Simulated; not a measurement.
An input for MgCl2O8

```yaml
crystal:
  lattice:
    - [4.85705, 0.0, 0.0]
    - [0.0, 8.41719, 0.0]
    - [-3.7892867554, 0.0, 6.9011297876]
  atoms:
    - { symbol: Mg, position: [0.0, 0.0, 0.0] }
    - { symbol: Mg, position: [0.0, 0.5, 0.5] }
    - { symbol: Cl, position: [0.3088167611, 0.3309769723, 0.2477988185] }
    - { symbol: Cl, position: [0.6911832389, 0.8309769723, 0.2522011815] }
    - { symbol: Cl, position: [0.6911832389, 0.6690230277, 0.7522011815] }
    - { symbol: Cl, position: [0.3088167611, 0.1690230277, 0.7477988185] }
    - { symbol: O, position: [0.2793012054, 0.1593588296, 0.2134662942] }
    - { symbol: O, position: [0.7206987946, 0.6593588296, 0.2865337058] }
    - { symbol: O, position: [0.7206987946, 0.8406411704, 0.7865337058] }
    - { symbol: O, position: [0.2793012054, 0.3406411704, 0.7134662942] }
    - { symbol: O, position: [0.0542894603, 0.3809514314, 0.2861581435] }
    - { symbol: O, position: [0.9457105397, 0.8809514314, 0.2138418565] }
    - { symbol: O, position: [0.9457105397, 0.6190485686, 0.7138418565] }
    - { symbol: O, position: [0.0542894603, 0.1190485686, 0.7861581435] }
    - { symbol: O, position: [0.6094999827, 0.3559480658, 0.4266990996] }
    - { symbol: O, position: [0.3905000173, 0.8559480658, 0.0733009004] }
    - { symbol: O, position: [0.3905000173, 0.6440519342, 0.5733009004] }
    - { symbol: O, position: [0.6094999827, 0.1440519342, 0.9266990996] }
    - { symbol: O, position: [0.2967041284, 0.4143778584, 0.0869742598] }
    - { symbol: O, position: [0.7032958716, 0.9143778584, 0.4130257402] }
    - { symbol: O, position: [0.7032958716, 0.5856221416, 0.9130257402] }
    - { symbol: O, position: [0.2967041284, 0.0856221416, 0.5869742598] }
kpoints:
  mp_grid: { grid: [5, 3, 3] }
scf:
  occupations: { method: fermi_dirac, width: 0.02 }
  max_iter: 80
hamiltonian:
  xc: scan0x
  pseudopotentials: { kind: paw }
output:
  forces: true
  stress: true
  populations: true
  efg:
    quadrupole_moments_barn: { Mg: 0.1994, Cl: -0.08112, O: -0.02558 }
    contact_densities: true
```

```sh
dft run input.yaml --threads 2 --pin off --max-ram 5120MiB --backend cpu --events-out ev --progress --plain --runs-dir out
```

Task: Does this calculation finish, and if not, why?

Result: The input was rejected before any iteration. The input holds an unknown functional. The program says:

```
Error: YAML parse error: error: line 35 column 7: hamiltonian.xc: unknown variant `scan0x`, expected one of `lda`, `lda-pw`, `pw92`, `pbe`, `pbesol`, `rpbe`, `revpbe`, `blyp`, `pbe0`, `revpbe0`, `b3lyp`, `b3lyp5`, `hse06`, `wpbeh`, `hiss`, `lc_wpbe`, `cam_b3lyp`, `hf`, `r2scan`, `r2scanh`, `r2scan0`, `r2scan50`
  --> <input>:35:7
   |
33 |   max_iter: 80
34 | hamiltonian:
35 |   xc: scan0x
   |       ^ hamiltonian.xc: unknown variant `scan0x`, expected one of `lda`, `lda-pw`, `pw92`, `pbe`, `pbesol`, `rpbe`, `revpbe`, `blyp`, `pbe0`, `revpbe0`, `b3lyp`, `b3lyp5`, `hse06`, `wpbeh`, `hiss`, `lc_wpbe`, `cam_b3lyp`, `hf`, `r2scan`, `r2scanh`, `r2scan0`, `r2scan50`
36 |   pseudopotentials: { kind: paw }
37 | output:
   |
```

Against a sound input the change was `hamiltonian.xc`: pbe → scan0x; `scf.max_iter`: not typed → 80.

With the sound settings the run converges and gives V_zz (10²¹ V/m²) Mg -0.21 (η 0.38), Cl -2.08 (η 0.63), O7 19.89 (η 0.08), O11 19.92 (η 0.09), O15 20.1 (η 0.05), O19 18.36 (η 0.03); a site carries the number of its first atom in the input. These hold for the positions as typed, which a relaxation reached.
